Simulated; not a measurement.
The relaxed structure here is a generated cell of SiRh2: the first start was made by placing the elements on the sites of a structure type, and the end was not matched to a known phase here, so it may be hypothetical.

The end point of a relaxation of SiRh₂. Space group P6/mmm (No. 191), AFLOW prototype A2B_hP6_191_h_e (C_h, as in Cu2Te). The numbers are results of r2SCAN (plane waves to 500 eV, PAW, scalar-relativistic), not measurements.

```cif
data_Rh4Si2
_chemical_formula_sum 'Rh4 Si2'
_space_group_name_H-M_alt 'P6/mmm'
_space_group_IT_number 191
_space_group_name_Hall '-P 6 2'
_cell_length_a 4.28443
_cell_length_b 4.28443
_cell_length_c 6.27166
_cell_angle_alpha 90.000
_cell_angle_beta 90.000
_cell_angle_gamma 120.000
loop_
_atom_site_label
_atom_site_type_symbol
_atom_site_symmetry_multiplicity
_atom_site_Wyckoff_symbol
_atom_site_fract_x
_atom_site_fract_y
_atom_site_fract_z
_atom_site_occupancy
Rh1 Rh 4 h 0.33333 0.66667 0.19851 1
Si1 Si 2 e 0.00000 0.00000 0.31250 1
```

- Volume per atom: 16.62 Å³
- Density: 7.79 g/cm³
- Band gap: zero (metallic)
- Density of states at the Fermi level: about 1.3 states/eV/atom (0.05 eV Fermi–Dirac broadening, 13×13×8 k-mesh)
- Shortest distances: Si–Si 2.35 Å; Rh–Rh 2.47 Å; Rh–Si 2.57 Å
- k-mesh: 13×13×8

Band energies at high-symmetry points (eV from the Fermi level; labels of this space group; no spin-orbit coupling), from −5 eV up to 4.9 eV:

```tsv
point	energies
Γ	-4.96 -4.96 -4.39 -4.39 -4.26 -4.26 -3.91 -3.14 -3.14 -2.90 -2.90 -2.75 -2.23 -2.23 -2.21 -2.21 -1.04 -0.42 -0.42 0.92 2.52 3.48 3.48 4.03
M	-4.61 -4.55 -4.52 -4.42 -4.10 -3.97 -3.46 -3.14 -3.00 -1.75 -1.50 -1.40 -1.19 -1.07 -0.93 -0.81 -0.18 0.04 0.31 0.97 1.20 2.07 2.11 4.60
K	-4.86 -4.86 -4.16 -4.12 -4.12 -3.95 -3.95 -3.80 -3.80 -3.61 -2.69 -2.69 -2.51 -2.51 -1.36 -1.11 -1.07 -0.91 -0.91 0.05 0.62 0.79 1.59 1.59 3.27 3.27
A	-4.68 -4.67 -4.67 -4.64 -4.64 -4.24 -4.24 -4.07 -3.09 -3.09 -3.06 -3.06 -2.47 -2.39 -2.39 -1.98 -1.98 -0.67 -0.67 0.09 0.38 0.84 3.44 3.73 3.73 4.08
L	-4.76 -4.75 -4.58 -4.44 -4.28 -3.65 -3.61 -2.81 -2.60 -2.44 -2.13 -1.35 -1.32 -0.91 -0.89 -0.26 0.00 0.06 0.12 0.28 0.55 1.03 4.88
H	-4.84 -4.63 -4.63 -4.41 -4.41 -3.77 -3.77 -3.44 -3.44 -3.17 -2.82 -2.82 -2.39 -2.39 -1.99 -1.23 -1.23 -1.07 -0.13 -0.12 -0.12 -0.01 0.63 0.79
```

The calculation was run without spin polarisation, so it does not test whether this cell would be magnetic.

The run could not lose the symmetry of its start: the end is stationary, and may be a saddle point rather than a minimum.
